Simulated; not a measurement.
IrO2:
```cif
data_Ir2O4
_chemical_formula_sum 'Ir2 O4'
_space_group_name_H-M_alt 'P 1'
_space_group_IT_number 1
_cell_length_a 4.48685
_cell_length_b 4.48685
_cell_length_c 3.16239
_cell_angle_alpha 90.000
_cell_angle_beta 90.000
_cell_angle_gamma 90.000
loop_
_space_group_symop_operation_xyz
  'x, y, z'
loop_
_atom_site_label
_atom_site_type_symbol
_atom_site_fract_x
_atom_site_fract_y
_atom_site_fract_z
_atom_site_occupancy
Ir1 Ir 0.50000 0.50000 0.50000 1
Ir2 Ir 0.00000 0.00000 0.00000 1
O1 O 0.69128 0.69128 0.00000 1
O2 O 0.30872 0.30872 0.00000 1
O3 O 0.80872 0.19128 0.50000 1
O4 O 0.19128 0.80872 0.50000 1
```

Relaxed with r²SCAN.

Q: Decompose the optical modes at the zone centre into irreducible representations, and say which are infrared and Raman allowed.

A: Point group 4/mmm: Γ_opt = A1g + A2g + A2u + B1g + 2B1u + B2g + Eg + 3Eu. Infrared: A2u, Eu. Raman: A1g, B1g, B2g, Eg.

Q: Assign frequencies (DFPT, r²SCAN (plane waves, PAW)).

A: B1g 176, B1u 182, Eu 236, A2g 378, Eu 390, Eg 568, A2u 690, B1u 707, B2g 729, Eu 741, A1g 753 cm⁻¹.

Subscripts of B labels follow the axes of the standard setting.

Space group P4_2/mnm (rutile). The cell was relaxed with r²SCAN under the symmetry of its start. The run is not spin-polarised. As this level gives no gap, phonon frequencies hold no LO–TO term and depend on the k-mesh and smearing (Fermi–Dirac, 0.1 eV here). Scalar-relativistic: spin–orbit coupling is off unless named, which matters more the heavier the elements.

Potentials: the earlier of the program's two PAW sets. The files were generated under PBE; for other functionals the program regenerates the frozen cores, and for LDA and PBEsol the local potential too.
